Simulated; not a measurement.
Input file for the program:

Input:
```yaml
crystal:
  lattice:
    - [2.8159826783, 0.0, 0.0]
    - [0.0, 2.8159826783, 0.0]
    - [0.0, 0.0, 5.735060563]
  atoms:
    - { symbol: Ga, position: [0.5, 0.5, 0.283411059] }
    - { symbol: Ga, position: [0.5, 0.5, 0.716588941] }
    - { symbol: Cu, position: [0.0, 0.0, 0.0] }
kpoints:
  mp_grid: { grid: [14, 14, 7] }
  band_path:
    path:
      - [[0.0, 0.0, 0.0], [0.0, 0.5, 0.0], [0.5, 0.5, 0.0], [0.0, 0.0, 0.0], [0.0, 0.0, 0.5], [0.0, 0.5, 0.5], [0.5, 0.5, 0.5], [0.0, 0.0, 0.5]]  # Γ-X-M-Γ-Z-R-A-Z
      - [[0.0, 0.5, 0.0], [0.0, 0.5, 0.5]]  # X-R
      - [[0.5, 0.5, 0.0], [0.5, 0.5, 0.5]]  # M-A
    npoints: 12
hamiltonian:
  xc: r2scan
  pseudopotentials: { kind: paw }
scf:
  n_extra_bands: 8
  convergence: { dr2_threshold: 0.0000000001 }
  occupations: { method: gaussian, width: 0.1 }
checkpoint: { write: metal.run }
output:
  forces: true
  stress: true
  eigenvalues: true
  cutoff_correction: 700 eV
  dos:
    e_range: [-15.0, 12.0]
    de: 0.05
    nscf_kmesh: { grid: [22, 22, 11] }
    projected: { site_lists: { cell: [Cu, Ga] } }
```

Output (shortened):

```
Pseudopotential: Ga, paw, valence charge 13
Pseudopotential: Cu, paw, valence charge 19
Functional definition: r2SCAN
Crystal: 3 atoms, lattice volume = 45.478 Å³
Basis set: ecut = 500 eV, 1181 PW (Γ), exchange–correlation on 96×96×180 points (64 copies of the dense FFT grid, shifted against one another)
Bands: 31, of which v1, the nominal top of the filled ones, is band 23 counted from 1 (22 counted from 0)
Symmetry: 16 space group operations
Space group: P4/mmm (ITA 123), of the structure as read, at distance tolerance 3.6e-5 Å
k-points: 144 of 1372
SCF iter   1: F=—  HF=-14212.010457 eV  |F-HF|=—  |Δ(HF+E_count)|=         —  Δρ=2.28e-2  dr2=1.34e-1  dr2_τ=3.29e-3  ethr=1.77e-3  ⟨swp⟩=5.2  Hψ=17020  notcnv=0  defer=32
preconditioner: auto → Kerker (q_TF=auto, 2.723 Å⁻¹)
SCF iter   2: F=—  HF=-14212.020788 eV  |F-HF|=—  |Δ(HF+E_count)|=   1.03e-2  Δρ=1.20e-2  dr2=3.31e-2  dr2_τ=8.84e-4  ethr=2.97e-4  ⟨swp⟩=2.6  Hψ=9708  notcnv=0  defer=373
SCF iter   3: F=—  HF=-14212.008678 eV  |F-HF|=—  |Δ(HF+E_count)|=   1.21e-2  Δρ=5.90e-3  dr2=1.07e-2  dr2_τ=5.40e-5  ethr=7.35e-5  ⟨swp⟩=2.0  Hψ=8172  notcnv=0  defer=373
SCF iter   4: F=—  HF=-14212.007132 eV  |F-HF|=—  |Δ(HF+E_count)|=   1.55e-3  Δρ=1.93e-3  dr2=9.71e-4  dr2_τ=1.11e-5  ethr=2.37e-5  ⟨swp⟩=1.0  Hψ=5316  notcnv=0  defer=373
SCF iter   5: F=—  HF=-14212.006921 eV  |F-HF|=—  |Δ(HF+E_count)|=   2.12e-4  Δρ=7.94e-4  dr2=1.29e-4  dr2_τ=8.99e-7  ethr=2.16e-6  ⟨swp⟩=2.0  Hψ=6609  notcnv=0  defer=373
SCF iter   6: F=—  HF=-14212.007044 eV  |F-HF|=—  |Δ(HF+E_count)|=   1.23e-4  Δρ=2.76e-4  dr2=2.51e-5  dr2_τ=1.75e-7  ethr=2.86e-7  ⟨swp⟩=2.0  Hψ=7383  notcnv=0  defer=373
SCF iter   7: F=—  HF=-14212.007047 eV  |F-HF|=—  |Δ(HF+E_count)|=   2.92e-6  Δρ=1.25e-4  dr2=9.07e-6  dr2_τ=1.84e-8  ethr=5.58e-8  ⟨swp⟩=2.0  Hψ=5141  notcnv=0  defer=373
SCF iter   8: F=—  HF=-14212.007045 eV  |F-HF|=—  |Δ(HF+E_count)|=   1.64e-6  Δρ=4.44e-5  dr2=1.94e-6  dr2_τ=9.19e-9  ethr=2.02e-8  ⟨swp⟩=1.0  Hψ=4091  notcnv=0  defer=373
SCF iter  13: F=-14212.007041 eV  HF=-14212.007041 eV  |F-HF|=1.09e-11  |Δ(HF+E_count)|=  8.19e-11  Δρ=1.58e-7  dr2=9.23e-12  dr2_τ=1.22e-13  ethr=1.00e-12  ⟨swp⟩=3.0  Hψ=16788  notcnv=0
SCF 1 converged in 13 iterations: F = -14212.007041 eV  dr2 = 9.23e-12
NSCF: frozen V_eff on 111 k-points
NSCF: frozen V_eff on 468 k-points
SCF converged after 13 iterations
Free energy (F): -14212.007041 eV
Harris-Foulkes:  -14212.007041 eV  (|F-HF|=1.09e-11)
Internal energy: -14212.002931 eV  (E = F + TS)
E sigma→0 (E₀):  -14212.004986 eV
Entropy (-TS):   -0.004110 eV (-1.370 meV/atom)
Estimated correction to a cutoff of 700 eV: -0.002928 eV
Fermi energy:    12.615127 eV
--- Per-component energies (eV) ---
  E_band       = -490.647524
  E_kinetic    = 530.415068
  E_local      = -8651.352424  (includes V_loc(G=0)·N_el)
  E_nonlocal   = 1245.314700
  E_hartree    = 3974.387634
  E_xc         = -209.600028
  E_vxc        = -245.736840  (∫ρ·V_xc dr)
  E_paw        = -5681.679602  (= ΣΔE_a)
  E_vpaw       = -1333.713920  (= ΣTr[D̂ρ^β])
  E_aug_tail   = 0.000065  (compensation charges beyond the density's cutoff)
  E_vtau       = 15.650540  (kinetic-family band-sum trace: ∫τ·v_τ [+ j·A + Jᵃ·Aᵃ] dr)
  E_ewald      = -5417.881097
  E_core_change = -1.607248  (= ΣΔE_core)
  E_smearing   = -0.004110  (= −TS)
  E_closure    =  0.000000  (closes the sum)
  Σ components = -14212.007041   (vs F -14212.007041, Δ=0.00e0)
  [band-id]    e_kinetic+e_local+e_nonlocal+2·e_hartree+e_vxc+e_vpaw+e_augmentation_tail+e_vtau = -490.647541   (vs E_band -490.647524, Δ=-1.68e-5)
--- Forces (eV/Å), atoms counted from 1 ---
  atom   1  Ga     0.00000000     0.00000000    -0.00051591
  atom   2  Ga     0.00000000     0.00000000     0.00051591
  atom   3  Cu     0.00000000     0.00000000     0.00000000
  max |Σ_I F_I| component: 0.0 eV/Å
--- Stress (GPa, compression-positive) ---
       -0.002682       0.000000       0.000000
        0.000000      -0.002682       0.000000
        0.000000       0.000000       0.014230
  P = ⅓ Tr σ = 0.0030 GPa (0.030 kbar)
--- Band table (eV; the first three rows and the last of 144) ---
  k-point 0: bands = ["-104.7857", "-60.6364", "-60.5763", "-60.5763", "-3.1584", "-3.1319", "-3.0793", "-2.8304", "-2.8304", "-2.7769", "-2.7070", "-2.6869", "-2.6606", "-2.6606", "0.5354", "4.7741", "6.1116", "8.1268", "9.0118", "9.0118", "9.1081", …
  k-point 1: bands = ["-104.7857", "-60.6364", "-60.5763", "-60.5763", "-3.1476", "-3.1301", "-3.0811", "-2.8278", "-2.8278", "-2.7854", "-2.7064", "-2.6875", "-2.6633", "-2.6633", "0.6315", "4.0438", "6.8855", "8.1268", "9.0103", "9.0103", "9.2388", …
  k-point 2: bands = ["-104.7857", "-60.6364", "-60.5763", "-60.5763", "-3.1254", "-3.1213", "-3.0858", "-2.8215", "-2.8215", "-2.8064", "-2.7049", "-2.6890", "-2.6697", "-2.6697", "0.9180", "3.0417", "7.7858", "8.1269", "9.0071", "9.0071", "9.3563", …
  k-point 143: bands = ["-104.7835", "-60.6333", "-60.5929", "-60.5929", "-3.0402", "-3.0130", "-2.9830", "-2.9830", "-2.9288", "-2.8104", "-2.8104", "-2.5759", "-2.5718", "-2.5641", "6.8917", "7.8831", "7.8831", "8.9762", "9.7062", "10.4962", "11.1560", …
```

Cost: roughly 80 core-seconds on shared cores.

The workflow started from a Materials Project entry (that database holds measured and hypothetical structures alike); the Crystallography Open Database files this formula in space group No. 123, but the cells were not matched. Whether it is the stable phase at ambient conditions was not checked. Symmetry was held in the r²SCAN relaxation; whether a distortion lowers the energy is not shown. The run is not spin-polarised. Spin–orbit coupling is left out wherever it is not named.

Potentials: the later of the program's two PAW sets.

The program is a plane-wave DFT code.
